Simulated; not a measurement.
Question: C in space group R-3m (No. 166; C on 18f, C on 18f) is relaxed with the unnamed program at the r²SCAN+D4 level (PAW). What lattice parameters of the conventional cell result?

Answer: a = 6.844 Å, c = 10.050 Å.

Question: Give the free coordinates with the occupied sites.

Answer: In one choice of origin and axes:

```tsv
atom	site	symmetry	x	y	z
C	18f	.2	0.0000	0.2068	0.0000
C	18f	.2	0.0000	0.4114	0.0000
```

Question: Is it a metal or does it have a gap at this level?

Answer: No gap at this level.

The start of the workflow was typed in or built on a structure type; the Crystallography Open Database files this formula in space group No. 166, but the cells were not matched. It is not the phase usual at ambient conditions (space group No. 194, 227). The r²SCAN+D4 relaxation kept the symmetry of its start; its stability against distortions is not shown here.

Potentials: the earlier of the program's two PAW sets.
